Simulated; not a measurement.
Ga2OS2:
```
CELL_PARAMETERS angstrom
      3.40968     0.00000     0.00000
     -1.70484     2.95287     0.00000
      0.00000     0.00000    38.00000
ATOMIC_POSITIONS crystal
  O  0.33333 0.66667 0.42625
  Ga 0.66667 0.33333 0.43977
  S  0.66667 0.33333 0.49942
  Ga 0.00000 0.00000 0.54033
  S  0.33333 0.66667 0.57375
```
The layer is periodic in x and y and isolated along z.

Relaxed with PBE.

Problem. Tabulate the total density of states from PBE in a plane-wave PAW code.

Solution. States/eV per cell of 5 atoms, means over 0.25 eV bins, energy of the bin centre from the Fermi level.

| E (eV) | total |
|---|---|
| -7.85 | 0.94 |
| -7.60 | 2.88 |
| -7.35 | 1.29 |
| -7.10 | 1.04 |
| -6.85 | 1.85 |
| -6.60 | 2.04 |
| -6.35 | 1.17 |
| -6.10 | 0.98 |
| -5.85 | 1.33 |
| -5.60 | 1.59 |
| -5.35 | 1.80 |
| -5.10 | 1.75 |
| -4.85 | 3.38 |
| -4.60 | 4.82 |
| -4.35 | 2.15 |
| -4.10 | 5.93 |
| -3.85 | 2.20 |
| -3.60 | 1.06 |
| -3.35 | 1.80 |
| -3.10 | 2.48 |
| -2.85 | 2.78 |
| -2.60 | 1.92 |
| -2.35 | 2.13 |
| -2.10 | 3.04 |
| -1.85 | 2.33 |
| -1.60 | 2.91 |
| -1.35 | 3.53 |
| -1.10 | 3.33 |
| -0.85 | 1.98 |
| -0.60 | 2.08 |
| -0.35 | 2.11 |
| -0.10 | 1.58 |
| 0.15 | 0.55 |
| 0.40 | 0.31 |
| 0.65 | 0.35 |
| 0.90 | 0.40 |
| 1.15 | 0.48 |
| 1.40 | 1.52 |
| 1.65 | 1.20 |
| 1.90 | 0.89 |
| 2.15 | 0.81 |
| 2.40 | 1.75 |
| 2.65 | 1.37 |
| 2.90 | 2.49 |
| 3.15 | 1.70 |
| 3.40 | 0.55 |
| 3.65 | 0.74 |
| 3.90 | 1.67 |
| 4.15 | 1.20 |
| 4.40 | 2.12 |

Space group P3m1 (polar In2Se3 (zinc-blende-like, planes O-Ga-S-Ga-S)-type). The layer was typed in or built on a layer type; whether it exists free-standing was not checked. The cell was relaxed with PBE under the symmetry of its start; whether a distortion lowers the energy is not shown. Spin–orbit coupling is left out wherever it is not named.

Potentials: the later of the program's two PAW sets.
